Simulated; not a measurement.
Relaxed Mg₂Sn (antifluorite type, space group Fm-3m):

```xyz
6
Lattice="0.0000 6.8161 6.8161 3.4081 3.4081 6.8161 3.4081 3.4081 0.0000" Properties=species:S:1:pos:R:3 pbc="T T T"
Sn     0.0000     0.0000     0.0000
Sn     3.4081     6.8161    10.2242
Mg     1.7040     8.5201     8.5201
Mg     1.7040     5.1121     5.1121
Mg     5.1121    11.9282    11.9282
Mg     5.1121     8.5201     8.5201
```

A phonon eigenvector at X = (0.5, 0.5, 0.0) is frozen into this cell: atom i moves by Q times the vector below, so Q is the largest atomic displacement, in Å. The cell is held. It is one choice among 2 degenerate patterns. (q is in reciprocal vectors of the primitive cell; the cell shown is doubled to hold the pattern.)

| atom | x | y | z |
|---|---|---|---|
| Sn1 | 0.267 | 0.000 | 0.000 |
| Sn2 | -0.267 | 0.000 | 0.000 |
| Mg3 | 0.000 | -1.000 | 0.000 |
| Mg4 | 0.000 | 1.000 | 0.000 |
| Mg5 | 0.000 | -1.000 | 0.000 |
| Mg6 | 0.000 | 1.000 | 0.000 |

Computed with PBE (plane waves to 420 eV, PAW, scalar-relativistic). k mesh 12×12×12 (Γ-centred), Fermi-Dirac smearing 0.05 eV. The energy includes the smearing's −TS. With partly filled bands, energies and forces of such displacements shift with the k mesh and the smearing. At this level the bands of Mg2Sn touch or barely overlap; measurements give the solid a gap. Mg2Sn was relaxed with its symmetry unable to fall. The zero of ΔE is the undisplaced structure.

Q: Predict the ΔE (meV/cell) and −dE/dQ from forces (eV/Å) at Q (Å) = -0.150, -0.120, -0.060, 0.090, 0.150, 0.180.

A: 
```csv
Q (Å),ΔE (meV/cell),−dE/dQ from forces (eV/Å)
-0.150,226,3.091
-0.120,143,2.426
-0.060,35,1.182
0.090,80,-1.793
0.150,226,-3.091
0.180,329,-3.796
```

(For displaced atoms, the force is minus the slope of the energy, and its curvature is a force constant, which sets phonon frequencies.)
